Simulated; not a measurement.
**Structures of Si₂Pb: which is lowest?**

Plane-wave DFT with scalar-relativistic PAW potentials, cutoff 420 eV, Γ-centred meshes chosen by cell and gap, Gaussian smearing with energies taken to zero width. Every cell was relaxed (cell and atoms) in a run of its own, within the symmetry of its start. Functional: PBEsol.

Relaxed structures (starts from databases or built by putting these elements on another compound's sites):
A. P4/mmm, 3 atoms in the computed cell, a = 2.955 Å, c = 7.426 Å; sites (symmetry × multiplicity) Pb 4/mmm × 1, Si 4mm × 2; start: built
B. Cmcm, 6 atoms in the computed cell, a = 3.558 Å, b = 20.236 Å, c = 3.588 Å; sites (symmetry × multiplicity) Pb m2m × 4, Si m2m × 4 + m2m × 4; start: built
C. Fm-3m, 3 atoms in the computed cell, a = 6.701 Å; sites (symmetry × multiplicity) Si -43m × 8, Pb m-3m × 4; start: built

Q: Rank them by energy. Could pressure change the order?

A:
```csv
structure,group,E − E(lowest) (meV/atom),V (Å³/atom),gap on mesh (eV)
B,Cmcm,0.0,21.53,0.00
A,P4/mmm,263,21.62,0.00
C,Fm-3m,529,25.08,0.00
```

B is lowest, 263 meV/atom under A. The lowest is also the densest of these, so pressure wouldn't bring one of the others in at first order. Other structures may lie lower than all of these, and vibrations aren't counted.

Spin-orbit coupling is left out, which matters for the bands of heavy elements. For Tl, Pb and Bi spin-orbit coupling shifts energies too.

Run times: 3 timed runs behind this (PBEsol cell relaxation; inputs of 3 to 6 atoms) took 16 s to 2.1 min of wall time each, on 1 to 2 threads of AMD EPYC 9R45 (Zen 5) or Arm Neoverse V1. Launch command of the longest: `dft run input.yaml --threads 2 --pin off --max-ram 5120MiB --backend cpu --events-out ev --progress --plain --runs-dir out`. The hosts were shared with other jobs. The program was a development build.
